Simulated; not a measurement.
The relaxed structure here is a generated cell of WC: the first start was made by placing the elements on the sites of a structure type, and the end was not matched to a known phase here, so it may be hypothetical. Known forms of WC include space group No. 187.

A relaxed structure of WC. Level of theory: PBEsol (plane waves to 420 eV, PAW, scalar-relativistic).

```xyz
12
Lattice="3.5087 0.0000 0.0000 -1.7544 3.0387 0.0000 0.0000 0.0000 13.3910" Properties=species:S:1:pos:R:3 pbc="T T T"
W      0.0000     2.0258    10.0433
W      1.7544     1.0129     3.3478
W      0.0000     2.0258     1.2366
W      1.7544     1.0129     7.9322
W      1.7544     1.0129    12.1544
W      0.0000     2.0258     5.4589
C      0.0000     2.0258     3.3478
C      1.7544     1.0129    10.0433
C      0.0000     0.0000     1.3133
C      0.0000     0.0000     8.0088
C      0.0000     0.0000    12.0777
C      0.0000     0.0000     5.3822
```

**Question.** Determine the symmetry and give the standard cell with its independent sites.

**Answer.** Space group P6₃/mmc (No. 194); a = 3.509 Å, b = 3.509 Å, c = 13.391 Å, α = 90.00°, β = 90.00°, γ = 120.00°

```csv
atom,site,symmetry,x,y,z
W,2d,-6m2,0.6667,0.3333,0.2500
W,4f,3m.,0.3333,0.6667,0.0923
C,2c,-6m2,0.3333,0.6667,0.2500
C,4e,3m.,0.0000,0.0000,0.0981
```

**Question.** Give the shortest distances between elements (the closest pairs, up to four, under 3.6 Å).

**Answer.** C–W 2.03 Å; C–C 2.63 Å; W–W 2.93 Å.

```json
{
  "volume_per_atom": "11.90 Å³",
  "band_gap": "no gap (metallic)",
  "Density of states at the Fermi level": "about 0.22 states/eV/atom (0.05 eV Fermi–Dirac broadening, 12×12×3 k-mesh)"
}
```

No spin polarisation in the result.

The run could not lose the symmetry of its start, so the end can be a saddle point.
